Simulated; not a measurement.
Space group P6₄22 (No. 181); a = b = 4.1382 Å, c = 9.3510 Å, α = β = 90.00°, γ = 120.00°

| atom | site | symmetry | x | y | z |
|---|---|---|---|---|---|
| In | 3c | 222 | 0.5000 | 0.0000 | 0.0000 |
| P | 3d | 222 | 0.5000 | 0.0000 | 0.5000 |

Problem. Do the factor-group analysis of the Γ-point phonons.

Solution. Point group 622, 6 atoms in the primitive cell, 18 modes. Γ = 2A2 + 2B1 + 2B2 + 4E1 + 2E2. Acoustic: A2 + E1. IR active: A2 + 3E1. Raman active: 3E1 + 2E2. Silent: 2B1 + 2B2. (Labels as in phonopy's character tables, standard setting.)

The structure was relaxed: r2SCAN, not spin-polarised, no dispersion term. These elements were put into this structure type; it need not be a real phase. Worked out with spglib and pymatgen to 0.01 Å.
